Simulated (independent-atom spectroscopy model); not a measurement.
Calculated: specular X-ray reflectivity by Parratt recursion with Névot-Croce roughness and Henke factors; no beam divergence or background; θ is the grazing angle of incidence, not 2θ. Photon energy 8047.8 eV (λ = 1.5406 Å).

Q: A film of Sn lies on Si (density 2.33 g/cm³, roughness 0.78 nm). What thickness, density and surface roughness give this curve?

```csv
θ (°),log₁₀ R
0.1,-0.03
0.15,-0.04
0.2,-0.06
0.25,-0.10
0.3,-0.15
0.35,-0.29
0.4,-0.77
0.45,-1.58
0.5,-1.31
0.55,-1.53
0.6,-2.22
0.65,-2.43
0.7,-2.11
0.75,-2.20
0.8,-2.65
0.85,-3.23
0.9,-2.88
0.95,-2.74
1,-2.93
1.05,-3.43
1.1,-3.70
1.15,-3.39
1.2,-3.33
1.25,-3.55
1.3,-4.00
1.35,-4.12
1.4,-3.89
1.45,-3.87
1.5,-4.08
1.55,-4.46
1.6,-4.54
1.65,-4.38
1.7,-4.38
1.75,-4.58
1.8,-4.88
1.85,-4.96
1.9,-4.86
1.95,-4.88
2,-5.06
2.05,-5.30
2.1,-5.38
2.15,-5.34
2.2,-5.38
2.25,-5.53
2.3,-5.72
2.35,-5.82
2.4,-5.82
2.45,-5.87
2.5,-6.01
2.55,-6.17
2.6,-6.27
2.65,-6.31
2.7,-6.37
2.75,-6.49
2.8,-6.63
2.85,-6.74
2.9,-6.80
2.95,-6.88
3,-6.99
3.05,-7.12
```

A: The curve was made with thickness 17.3 nm, density 7.26 g/cm³ and roughness 0.52 nm. In a fit the fringe spacing fixes the thickness, the fringe contrast, and the critical angle where the film's is the higher one, the density, and the decay at high angle the roughness. Three successive clear minima on this grid, from 1.6° to 2.1°, give λ/(2Δsin θ) ≈ 18 nm without a refraction correction.
